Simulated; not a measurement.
A run. Input:

Input:
```yaml
crystal:
  lattice:
    - [3.7009125806, 0.0, 0.0]
    - [0.0, 3.7009125806, 0.0]
    - [0.0, 0.0, 3.7009125806]
  atoms:
    - { symbol: Cu, position: [0.0, 0.0, 0.0] }
    - { symbol: Ni, position: [0.0, 0.5, 0.5] }
    - { symbol: Ni, position: [0.5, 0.0, 0.5] }
    - { symbol: Ni, position: [0.5, 0.5, 0.0] }
    - { symbol: N, position: [0.5, 0.5, 0.5] }
kpoints:
  mp_grid: { grid: [11, 11, 11] }
  band_path:
    path:
      - [[0.0, 0.0, 0.0], [0.0, 0.5, 0.0], [0.5, 0.5, 0.0], [0.0, 0.0, 0.0], [0.5, 0.5, 0.5], [0.0, 0.5, 0.0]]  # Γ-X-M-Γ-R-X
      - [[0.5, 0.5, 0.5], [0.5, 0.5, 0.0]]  # R-M
    npoints: 18
hamiltonian:
  xc: r2scan
  pseudopotentials: { kind: paw }
magnetization: { spin_polarized: true }
scf:
  n_extra_bands: 11
  convergence: { dr2_threshold: 0.0000000001 }
  occupations: { method: gaussian, width: 0.05 }
checkpoint: { write: metal.run }
output:
  forces: true
  stress: true
  eigenvalues: true
  cutoff_correction: 700 eV
  dos:
    e_range: [-15.0, 12.0]
    de: 0.05
    nscf_kmesh: { grid: [17, 17, 17] }
    projected: { site_lists: { cell: [Cu, N, Ni] } }
```

Output (shortened):

```
Pseudopotential: Cu, paw, valence charge 19
Pseudopotential: Ni, paw, valence charge 18
Pseudopotential: N, paw, valence charge 5
Functional definition: r2SCAN
Crystal: 5 atoms, lattice volume = 50.690 Å³
Basis set: ecut = 500 eV, 1309 PW (Γ), exchange–correlation on 108×108×108 points (64 copies of the dense FFT grid, shifted against one another)
Bands: 50, of which v1, the nominal top of the filled ones, is band 39 counted from 1 (38 counted from 0)
Symmetry: 48 space group operations
Space group: Pm-3m (ITA 221), of the structure as read, at distance tolerance 3.7e-5 Å
k-points: 56 of 1331
SCF iter   1: F=—  HF=-24542.387852 eV  |F-HF|=—  |Δ(HF+E_count)|=         —  Δρ=6.56e-2 (↑6.56e-2 ↓6.24e-2)  dr2=5.06e0  dr2_τ=2.44e-2  dr2_m=1.93e-2  M=0.839 μB ∫|m|=0.969 μB  β_m=1.00  ethr=3.10e-3  ⟨swp⟩=5.6  Hψ=18527  notcnv=0  defer=13
Mixer restart at iter 1: flushing history
preconditioner: auto → Kerker (q_TF=auto, 2.931 Å⁻¹)
spin=Collinear: Kerker preconditioning applied to the charge; magnetization (m = ρ↑ − ρ↓) channel mixes plain (no charge-response kernel on spin).
SCF iter   2: F=—  HF=-24546.326120 eV  |F-HF|=—  |Δ(HF+E_count)|=    3.94e0  Δρ=3.65e-2 (↑3.65e-2 ↓3.46e-2)  dr2=1.39e0  dr2_τ=9.90e-3  dr2_m=2.24e-3  M=0.875 μB ∫|m|=1.003 μB  β_m=0.83  ethr=3.10e-3  ⟨swp⟩=3.2  Hψ=9746  notcnv=0  defer=434  κ⁻¹=1.0e0(r=1)
SCF iter   3: F=—  HF=-24549.818225 eV  |F-HF|=—  |Δ(HF+E_count)|=    3.49e0  Δρ=2.60e-2 (↑2.60e-2 ↓2.59e-2)  dr2=1.09e0  dr2_τ=3.11e-3  dr2_m=8.61e-4  M=0.913 μB ∫|m|=1.027 μB  β_m=0.84  ethr=1.79e-3  ⟨swp⟩=2.2  Hψ=7349  notcnv=0  defer=437  κ⁻¹=4.4e-1(r=2)
SCF iter   4: F=—  HF=-24551.026404 eV  |F-HF|=—  |Δ(HF+E_count)|=    1.21e0  Δρ=1.82e-2 (↑1.81e-2 ↓1.82e-2)  dr2=6.97e-1  dr2_τ=1.74e-3  dr2_m=1.13e-3  M=0.935 μB ∫|m|=1.039 μB  β_m=1.00  ethr=1.40e-3  ⟨swp⟩=2.0  Hψ=6405  notcnv=0  defer=437  κ⁻¹=2.7e-3(r=3)
SCF iter   5: F=—  HF=-24551.713106 eV  |F-HF|=—  |Δ(HF+E_count)|=   6.87e-1  Δρ=1.13e-2 (↑1.13e-2 ↓9.86e-3)  dr2=2.82e-1  dr2_τ=8.70e-4  dr2_m=5.98e-4  M=0.970 μB ∫|m|=1.061 μB  β_m=1.00  ethr=8.94e-4  ⟨swp⟩=2.1  Hψ=7216  notcnv=0  defer=442  κ⁻¹=1.6e-3(r=4)
SCF iter   6: F=—  HF=-24552.010374 eV  |F-HF|=—  |Δ(HF+E_count)|=         —  Δρ=5.26e-3 (↑4.80e-3 ↓5.26e-3)  dr2=2.59e-2  dr2_τ=2.13e-4  dr2_m=3.51e-4  M=1.025 μB ∫|m|=1.119 μB  β_m=1.00  ethr=3.62e-4  ⟨swp⟩=3.0  Hψ=9647  notcnv=0  defer=442
Mixer restart at iter 6: flushing history
SCF iter   7: F=—  HF=-24552.013914 eV  |F-HF|=—  |Δ(HF+E_count)|=   3.54e-3  Δρ=3.91e-3 (↑3.79e-3 ↓3.91e-3)  dr2=1.90e-2  dr2_τ=1.29e-4  dr2_m=4.04e-5  M=1.030 μB ∫|m|=1.126 μB  β_m=1.00  ethr=3.32e-5  ⟨swp⟩=1.1  Hψ=6556  notcnv=0  defer=436  κ⁻¹=1.0e0(r=1)
SCF iter   8: F=—  HF=-24552.020793 eV  |F-HF|=—  |Δ(HF+E_count)|=   6.88e-3  Δρ=1.21e-3 (↑1.18e-3 ↓1.21e-3)  dr2=6.29e-3  dr2_τ=1.70e-5  dr2_m=2.59e-5  M=1.044 μB ∫|m|=1.145 μB  β_m=1.00  ethr=2.44e-5  ⟨swp⟩=2.2  Hψ=8974  notcnv=0  defer=439  κ⁻¹=1.9e-2(r=2)
SCF iter  25: F=-24552.020322 eV  HF=-24552.020322 eV  |F-HF|=7.28e-12  |Δ(HF+E_count)|=  4.77e-10  Δρ=1.46e-7 (↑1.40e-7 ↓1.46e-7)  dr2=2.79e-11  dr2_τ=2.96e-13  dr2_m=9.54e-13  M=1.052 μB ∫|m|=1.156 μB  ethr=1.00e-12  ⟨swp⟩=8.7  Hψ=26983  notcnv=0
SCF 1 converged in 25 iterations: F = -24552.020322 eV  dr2 = 2.79e-11
Stability not checked (another_mixer)
NSCF: frozen V_eff on 110 k-points
NSCF: frozen V_eff on 165 k-points
SCF converged after 25 iterations
Magnetization: 1.0523 μB (39.5261 up, 38.4739 down)
Absolute magnetization: 1.1562 μB (∫|ρ↑−ρ↓|, with the PAW one-centre terms)
Spin contamination: 0.0162 ħ² per cell (⟨S²⟩ above its minimum at these occupations)
Per-site moments (μB) at R_I (Å): [(-0.021604828006742356, 1.079487907707357), (0.31777474763226016, 0.76331321974875), (0.31777474763225994, 0.76331321974875), (0.31777474763226043, 0.76331321974875), (0.0949532917164277, 0.76331321974875)]
Free energy (F): -24552.020322 eV
Harris-Foulkes:  -24552.020322 eV  (|F-HF|=7.28e-12)
Internal energy: -24552.016135 eV  (E = F + TS)
E sigma→0 (E₀):  -24552.018229 eV
Entropy (-TS):   -0.004187 eV (-0.837 meV/atom)
Estimated correction to a cutoff of 700 eV: -0.012940 eV
Fermi energy:    16.890431 eV
--- Per-component energies (eV) ---
  E_band       = -1331.116289
  E_kinetic    = 1281.717738
  E_local      = -15060.226756  (includes V_loc(G=0)·N_el)
  E_nonlocal   = 2378.748259
  E_hartree    = 6401.539615
  E_xc         = -378.271236
  E_vxc        = -556.945780  (∫ρ·V_xc dr)
  E_paw        = -6752.842599  (= ΣΔE_a)
  E_vpaw       = -2216.542523  (= ΣTr[D̂ρ^β])
  E_aug_tail   = 0.000845  (compensation charges beyond the density's cutoff)
  E_vtau       = 39.053040  (kinetic-family band-sum trace: ∫τ·v_τ [+ j·A + Jᵃ·Aᵃ] dr)
  E_ewald      = -12421.451122
  E_core_change = -1.230878  (= ΣΔE_core)
  E_smearing   = -0.004187  (= −TS)
  E_closure    =  0.000000  (closes the sum)
  Σ components = -24552.020322   (vs F -24552.020322, Δ=0.00e0)
  [band-id]    e_kinetic+e_local+e_nonlocal+2·e_hartree+e_vxc+e_vpaw+e_augmentation_tail+e_vtau = -1331.115948   (vs E_band -1331.116289, Δ=3.41e-4)
--- Forces (eV/Å), atoms counted from 1 ---
  atom   1  Cu     0.00000000     0.00000000     0.00000000
  atom   2  Ni     0.00000000     0.00000000     0.00000000
  atom   3  Ni     0.00000000     0.00000000     0.00000000
  atom   4  Ni     0.00000000     0.00000000     0.00000000
  atom   5  N      0.00000000     0.00000000     0.00000000
  max |Σ_I F_I| component: 0.0 eV/Å
--- Stress (GPa, compression-positive) ---
        0.012267       0.000000       0.000000
        0.000000       0.012267       0.000000
        0.000000       0.000000       0.012267
  P = ⅓ Tr σ = 0.0123 GPa (0.123 kbar)
--- Band table (eV; the first three rows and the last of 112) ---
  k-point 0 ↑: bands = ["-98.8206", "-90.2762", "-90.2582", "-90.2582", "-54.6593", "-54.6593", "-54.6593", "-49.7229", "-49.7229", "-49.7229", "-48.9444", "-48.9444", "-48.9444", "-48.9346", "-48.9346", "-48.9346", "-1.9019", "9.5871", "11.3797", "11.3797", …
  k-point 1 ↑: bands = ["-98.8206", "-90.2759", "-90.2585", "-90.2581", "-54.6593", "-54.6593", "-54.6593", "-49.7228", "-49.7228", "-49.7228", "-48.9447", "-48.9443", "-48.9443", "-48.9349", "-48.9349", "-48.9346", "-1.8639", "9.6015", "11.1463", "11.2837", …
  k-point 2 ↑: bands = ["-98.8206", "-90.2750", "-90.2594", "-90.2581", "-54.6594", "-54.6593", "-54.6593", "-49.7225", "-49.7225", "-49.7224", "-48.9455", "-48.9439", "-48.9439", "-48.9356", "-48.9356", "-48.9348", "-1.7589", "9.5104", "10.8027", "11.0760", …
  k-point 55 ↓: bands = ["-98.8514", "-89.7538", "-89.7534", "-89.7534", "-54.6900", "-54.6900", "-54.6900", "-49.2277", "-49.0932", "-49.0932", "-48.5137", "-48.5135", "-48.5135", "-48.4393", "-48.4393", "-48.4391", "-0.1252", "8.3652", "8.3652", "8.3753", …
```

Cost: around 2.4 core-minutes (rough) on shared cores.

The first step of the workflow began from a Materials Project structure, measured or hypothetical; the Crystallography Open Database copy checked does not list it. Its standing as an ambient phase is unchecked. The r²SCAN relaxation kept the symmetry of its start; its stability against distortions is not shown here. The run started spin-polarised, from site moments left out of the input above, and ended ferromagnetic, the only order run, not a proven ground state. Other orbital occupations within this spin state were not tried. No Hubbard U is applied. For itinerant 3d metals, meta-GGAs of the SCAN family and hybrids are commonly reported to give too large moments.

Potentials: the later of the program's two PAW sets.

The program is a plane-wave DFT code.
